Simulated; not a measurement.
ZrMo2 (cubic Laves (MgCu2 type), Fd-3m), a = b = c = 7.5950 Å, α = β = γ = 90.00°; the cell used has 6 atoms.

Relaxed with r²SCAN.

Problem. Which orbitals make up the states near the Fermi level at the r²SCAN level (PAW)?

Solution. Within 0.5 eV of the Fermi level: Mo 4d 57 %, Zr 4d 28 %, Mo 5s 7 %, outside the projected shells 5 %. Projections are on Löwdin-orthogonalised atomic valence shells; empty p or d shells of many metals are not among them.

Problem. Tabulate the density of states.

Solution. States/eV per cell of 6 atoms, in 0.25 eV bins, energy from the Fermi level.

| E (eV) | total | Mo 4d | Zr 4d | Mo 5s |
|---|---|---|---|---|
| -6.75 | 0.00 | 0.00 | 0.00 | 0.00 |
| -6.50 | 0.12 | 0.01 | 0.00 | 0.06 |
| -6.25 | 0.25 | 0.02 | 0.00 | 0.14 |
| -6.00 | 0.35 | 0.03 | 0.00 | 0.20 |
| -5.75 | 0.45 | 0.05 | 0.00 | 0.25 |
| -5.50 | 0.58 | 0.09 | 0.01 | 0.31 |
| -5.25 | 0.99 | 0.36 | 0.01 | 0.40 |
| -5.00 | 1.62 | 0.76 | 0.03 | 0.55 |
| -4.75 | 1.93 | 1.00 | 0.06 | 0.57 |
| -4.50 | 2.21 | 1.17 | 0.10 | 0.58 |
| -4.25 | 2.65 | 1.36 | 0.18 | 0.64 |
| -4.00 | 4.29 | 2.56 | 0.51 | 0.67 |
| -3.75 | 9.34 | 5.85 | 1.34 | 0.90 |
| -3.50 | 7.25 | 4.76 | 1.21 | 0.63 |
| -3.25 | 6.84 | 4.82 | 0.98 | 0.57 |
| -3.00 | 5.65 | 4.29 | 0.77 | 0.36 |
| -2.75 | 3.61 | 2.75 | 0.54 | 0.18 |
| -2.50 | 8.65 | 7.23 | 0.95 | 0.23 |
| -2.25 | 10.22 | 8.38 | 1.18 | 0.32 |
| -2.00 | 8.10 | 6.20 | 1.15 | 0.38 |
| -1.75 | 6.80 | 4.85 | 1.28 | 0.39 |
| -1.50 | 7.36 | 4.93 | 1.66 | 0.43 |
| -1.25 | 9.40 | 6.06 | 2.20 | 0.57 |
| -1.00 | 9.66 | 5.66 | 2.73 | 0.58 |
| -0.75 | 9.37 | 5.14 | 2.90 | 0.63 |
| -0.50 | 5.21 | 2.60 | 1.80 | 0.37 |
| -0.25 | 3.55 | 1.97 | 1.02 | 0.28 |
| 0.00 | 3.04 | 1.66 | 0.89 | 0.24 |
| 0.25 | 3.00 | 1.79 | 0.77 | 0.23 |
| 0.50 | 4.14 | 2.60 | 1.11 | 0.21 |
| 0.75 | 6.19 | 3.98 | 1.76 | 0.16 |
| 1.00 | 7.70 | 4.62 | 2.57 | 0.18 |
| 1.25 | 7.27 | 3.80 | 2.87 | 0.20 |
| 1.50 | 4.35 | 2.09 | 1.88 | 0.11 |
| 1.75 | 3.86 | 1.90 | 1.57 | 0.09 |
| 2.00 | 6.45 | 4.49 | 1.56 | 0.08 |
| 2.25 | 7.71 | 5.62 | 1.69 | 0.08 |
| 2.50 | 6.91 | 4.77 | 1.69 | 0.12 |
| 2.75 | 8.39 | 5.61 | 2.28 | 0.13 |
| 3.00 | 6.14 | 3.72 | 2.08 | 0.08 |
| 3.25 | 5.62 | 3.17 | 2.04 | 0.09 |

The first step of the workflow began from a Materials Project structure, measured or hypothetical; the Crystallography Open Database files this formula in space group No. 227, but the cells were not matched. Whether it is the stable phase at ambient conditions was not checked. Symmetry was held in the r²SCAN relaxation; whether a distortion lowers the energy is not shown. No spin polarisation was allowed. Scalar-relativistic: spin–orbit coupling is off unless named, which matters more the heavier the elements.

Potentials: the later of the program's two PAW sets.
